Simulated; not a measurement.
## Is this DyMgSb3 stable against decomposition?

Level of theory: DFT PBE, scalar-relativistic, plane waves, PAW, and for the lanthanide a 4f-in-core norm-conserving potential. The cells use cutoffs of 420 to 630 eV and Γ-centred k meshes spaced at most about 0.3 Å⁻¹ (about 0.25 or finer for metals, 2π included). No spin polarisation.

The zero of energy is the elements' standard structures at the same level; no fitted shifts are applied.

Temperature and zero-point effects are left out. Spin–orbit coupling, which can matter for Sb, is left out.

The competitors are the elements and 14 reference phases of this chemical system (from databases or known types, among them Dy2Sb5, Dy5Sb3, DyMg, DyMg2, DyMg3, DySb, Mg2Sb, Mg2Sb3), relaxed at the same level; other known phases may be missing.

The candidate was reached from: CsEuCl3 type (P4mm).

```
Dy Mg Sb
1.0
     5.69373    0.00000    0.00000
     0.00000    5.69373    0.00000
     0.00000    0.00000    5.61525
Dy Mg Sb
1 1 3
Cartesian
  0.0000 0.0000 0.7190
  2.8469 2.8469 3.3393
  2.8469 2.8469 0.5490
  0.0000 2.8469 1.8685
  2.8469 0.0000 1.8685
```

Problem. Into what would it decompose?

Solution. Its formation energy is -0.032 eV/atom. The lowest competing mixture at this composition is this:

```tsv
phase	space group	source	share of atoms	ΔE_f (eV/atom)
Sb	-	element	0.2667	-0.0015
DySb	Fm-3m (No. 225)	COD	0.4000	-1.147
Mg3Sb2	Ia-3 (No. 206)	Materials Project	0.3333	-0.386
```

The lowest database cell of Sb (-0.0015) lies slightly below the reference, hence the non-zero entry.

The mixture lies at -0.588 eV/atom, and the candidate lies 0.56 eV/atom above it. The candidate matches no cell in the subsets of the Crystallography Open Database and the Materials Project at hand. A phase this far over the hull is unlikely to be made.

The lanthanide is trivalent by construction, without f bands, f moments or other valences. The reference runs of the other elements, and any phases without the lanthanide, used 420 eV, which shifts energies against them by under 10 meV/atom. The lanthanide's reference is the lowest of its hcp, dhcp and fcc cells.
